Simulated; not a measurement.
## Is this Y3TaF2 stable against decomposition?

Method: DFT PBE, scalar-relativistic, plane waves, PAW. All cells share a 420 eV cutoff and Γ-centred k meshes spaced about 0.3 Å⁻¹ or finer (0.25 for metals, 2π included). No spin polarisation.

The zero of energy is the elements' standard structures at the same level (F₂ as a molecule); no fitted shifts are applied.

Temperature and zero-point effects are left out. Spin–orbit coupling, which can matter for Ta, is left out.

The competitors are the elements and 3 reference phases of this chemical system (from databases or known types: TaF3, TaF5, YF3), relaxed at the same level; other known phases may be missing.

The candidate was reached from: random cell.

Space group P-62m (No. 189). a = 7.030 Å, b = 7.030 Å, c = 3.399 Å, α = 90.00°, β = 90.00°, γ = 120.00°
| atom | site | symmetry | x | y | z |
| --- | --- | --- | --- | --- | --- |
| Y | 3f | m2m | 0.3643 | 0.0000 | 0.0000 |
| Ta | 1b | -62m | 0.0000 | 0.0000 | 0.5000 |
| F | 2c | -6.. | 0.3333 | 0.6667 | 0.0000 |

The lowest competing mixture at this composition:

```
phase    space group   source  share of atoms  ΔE_f (eV/atom)
    Y              -  element          0.3889           0.000
   Ta              -  element          0.1667         -0.0011
  YF3  Pnma (No. 62)      COD          0.4444          -4.114
```

The lowest database cell of Ta (-0.0011) lies slightly below the reference, hence the non-zero entry.

Task: What are the hull's energy here, the candidate's formation energy and its margin?

Result: The hull lies at -1.828 eV/atom, the weighted sum of the last column. The candidate has -1.359 eV/atom, which is 0.47 eV/atom above it. The candidate matches no cell in the subsets of the Crystallography Open Database and the Materials Project at hand. The margin is far too high for a likely synthesis.
